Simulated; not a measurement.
# CaGa2: rattling a relaxed structure

The calculation used DFT PBE, scalar-relativistic, plane waves, PAW. Cutoff 420 eV; k points 8×8×8 on the computed 6-atom cell (Γ-centred); Gaussian smearing, width 0.10 eV; no spin polarisation.

The cell below (6 atoms, Fd-3m (No. 227)) is relaxed within its symmetry. It is a trial structure, and others of CaGa2 can lie lower.

```
Ca Ga
1.0
     0.00000    3.98468    3.98468
     3.98468    0.00000    3.98468
     3.98468    3.98468    0.00000
Ca Ga
2 4
Cartesian
  0.0000 0.0000 0.0000
  1.9923 1.9923 1.9923
  4.9808 4.9808 4.9808
  4.9808 2.9885 2.9885
  2.9885 2.9885 4.9808
  2.9885 4.9808 2.9885
```

For the test it was strained at random by about 1.5 %, the atoms were moved at random (σ = 0.10 Å), and all was relaxed without symmetry on a coarse k mesh with 0.1 eV smearing.

For metals, differences of a few meV/atom aren't resolved.

Task: Does it come back?

Result: It returns to Fd-3m (No. 227), within 1 meV/atom of the start's energy. No instability shows in this cell, though one random start can't exclude a very soft mode.

Cost: 3 runs of about 2.9 core-minutes in all, on Intel Xeon 6975P-C (Granite Rapids) (shared hosts).